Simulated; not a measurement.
Sheets of one type (P-4m2), plane-wave PAW r²SCAN+D4; HSE06 gaps on those cells.

```json
[
 {"layer": "Bi", "a (Å)": "6.745", "thickness (Å)": "2.09"},
 {"layer": "Sn", "a (Å)": "6.631", "thickness (Å)": "0.51"},
 {"layer": "Ge", "a (Å)": "5.649", "thickness (Å)": "0.28"},
 {"layer": "As", "a (Å)": "5.332", "thickness (Å)": "1.52"},
 {"layer": "P", "a (Å)": "?", "thickness (Å)": "?"}
]
```

Q: Some entries are withheld; supply them.

A: 
- P, a (Å): 4.830
- P, thickness (Å): 1.40

All cells were relaxed under the symmetry of their starts (and spin orders); stability against distortions was not tested throughout. Spin–orbit coupling is left out wherever it is not named. Constructed layers (a layer type filled with these elements): Bi, P-4m2 layer; Sn, P-4m2 layer; Ge, P-4m2 layer; As, P-4m2 layer; P, P-4m2 layer.

Potentials: the later of the program's two PAW sets.
